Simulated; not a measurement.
Monolayer CrSnS3 (CrSiTe3-type, P-31m in the vacuum cell, 10 atoms) under equal strain ε along x and y, atoms relaxed, PBE in a plane-wave PAW code. Strained cells keep size and symmetry, so buckling is not allowed; words on stability below refer to the unstrained layer.

```tsv
ε (%)	tension xx (N/m)
-4	-4.28
-2	-2.00
0	0.00
2	?
4	3.10
```

Problem. Fit the shown tensions and predict the withheld one.

Solution. A parabola gives σ = 0.00 + 92.3ε + (-367)ε² N/m, whose slope estimates C11 + C12. At ε = 0.02 that is 1.70 N/m. The run itself gave 1.71 N/m.

The layer was typed in or built on a layer type; whether it exists free-standing was not checked. The PBE relaxation kept the symmetry of its start; whether a distortion lowers the energy is not shown. Magnetic state: ferromagnetic, chosen from 4 collinear starts compared on coarse meshes (ties went to the first, and starts can fall back to one state), not a proven ground state. No Hubbard U is applied. Spin–orbit coupling is left out wherever it is not named.

Potentials: the later of the program's two PAW sets.
